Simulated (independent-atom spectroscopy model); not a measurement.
## X-ray reflectivity of Hf / TaN / WS₂ / La₂O₃ / Al₂O₃

Simulated: specular X-ray reflectivity by Parratt recursion with Névot-Croce roughness and Henke factors; no beam divergence or background; θ is the grazing angle of incidence, not 2θ. Photon energy 17479.3 eV; layers from the top.

| layer | density (g/cm³) | thickness (nm) | roughness of its top (nm) |
| --- | --- | --- | --- |
| Hf | 12.3 | 11 | 0.42 |
| TaN | 13.59 | 15.3 | 0.47 |
| WS₂ | 6.44 | 3.31 | 0.83 |
| La₂O₃ | 6.28 | 4.13 | 0.79 |
| Al₂O₃ | 3.95 | substrate | 0.23 |

| θ (°) | log₁₀ R |
| --- | --- |
| 0.06 | -0.02 |
| 0.07 | -0.03 |
| 0.08 | -0.03 |
| 0.09 | -0.04 |
| 0.1 | -0.04 |
| 0.11 | -0.05 |
| 0.12 | -0.05 |
| 0.13 | -0.06 |
| 0.14 | -0.07 |
| 0.15 | -0.08 |
| 0.16 | -0.09 |
| 0.17 | -0.11 |
| 0.18 | -0.13 |
| 0.19 | -0.16 |
| 0.2 | -0.21 |
| 0.21 | -0.30 |
| 0.22 | -0.56 |
| 0.23 | -1.09 |
| 0.24 | -0.97 |
| 0.25 | -0.96 |
| 0.26 | -1.24 |
| 0.27 | -1.42 |
| 0.28 | -1.25 |
| 0.29 | -1.21 |
| 0.3 | -1.38 |
| 0.31 | -1.79 |
| 0.32 | -2.19 |
| 0.33 | -1.93 |
| 0.34 | -1.76 |
| 0.35 | -1.83 |
| 0.36 | -2.11 |
| 0.37 | -2.46 |
| 0.38 | -2.39 |
| 0.39 | -2.16 |
| 0.4 | -2.07 |
| 0.41 | -2.11 |
| 0.42 | -2.23 |
| 0.43 | -2.40 |
| 0.44 | -2.55 |
| 0.45 | -2.64 |
| 0.46 | -2.64 |
| 0.47 | -2.59 |
| 0.48 | -2.58 |
| 0.49 | -2.65 |
| 0.5 | -2.85 |
| 0.51 | -3.19 |
| 0.52 | -3.28 |
| 0.53 | -2.99 |
| 0.54 | -2.79 |
| 0.55 | -2.75 |

The reflectivity stays below one half from 0.21° on. Away from its ends the grid shows 6 minima deeper than 0.02 in log₁₀ R, and log₁₀ R is -2.8 at 0.55°.
